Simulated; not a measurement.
# What DFT gives for Cu$_{2}$Se

```yaml
crystal:
  lattice:
    - [0.00000, 2.96485, 2.96485]
    - [2.96485, 0.00000, 2.96485]
    - [2.96485, 2.96485, 0.00000]
  atoms:
    - { symbol: Cu, position: [0.25000, 0.25000, 0.25000] }
    - { symbol: Cu, position: [0.50000, 0.50000, 0.50000] }
    - { symbol: Se, position: [0.00000, 0.00000, 0.00000] }
```

Method: PBE, collinear spin; PAW, plane waves to 420 eV, 5×5×5 Γ-centred mesh, gaussian occupations (width 0.2365 eV), atoms fixed.

The state carries no moments; the state need not be the lowest.

- Formation energy: 0.07 eV an atom against the elements' usual phases (free molecules for gases, crystals otherwise, with no correction for O₂ or N₂), so at this geometry it isn't bound against them. Relaxing would lower it.
- Electronic structure: It is a metal on this mesh, though the bands barely overlap, with about 0.13 states/eV a cell as the mean within 0.25 eV of the Fermi level, mostly Se p (48 %) and Cu d (39 %).
- Stress: The pressure is -4.7 GPa (compression positive), so with the atoms held at these fractions the cell would first shrink.
- Contacts: Cu–Cu at 2.57 Å: least valence density 0.24 e/Å³ and ELF 0.20 there. Cu–Se at 2.57 Å: least valence density 0.34 e/Å³ and ELF 0.23 there. These are pseudo-fields; inside the PAW spheres they differ from the all-electron ones.

Origin: a database entry at a rescaled volume. Caveats: the k mesh is coarse if the cell is a metal; wide smearing.

Cost: the run behind this (3 atoms in its input) took 24 s of wall time on one thread (processor not recorded). The program was a development build.
